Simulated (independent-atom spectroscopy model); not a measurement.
Simulated ion backscattering from a thin film (Rutherford cross sections with L'Ecuyer screening, mean atomic weights, no energy loss or resonances); ideal resolution, and atoms about as light as the ion give no peak. Conditions: 2 MeV ⁴He ions, scattering angle 170°.

Task: Which composition gives this spectrum?

| energy (keV) | relative intensity |
| --- | --- |
| 725 | 9.9 |
| 1463 | 45.7 |
| 1736 | 100.0 |

In this model the signal per atom, relative to the largest, is 0.0247 for the peak at 725, 0.229 for the peak at 1463, 1.00 for the peak at 1736.

A. V₂Cd₃O₈
B. VCdO₃
C. V₂CdO₆
D. V₂CdO₄

Result: D. Assignments: 725 O, 1463 V, 1736 Cd. Intensity over signal per atom gives O 9.9/0.0247 ≈ 400, V 45.7/0.229 ≈ 200, Cd 100.0/1.00 ≈ 100, in the ratio 4 : 2 : 1.
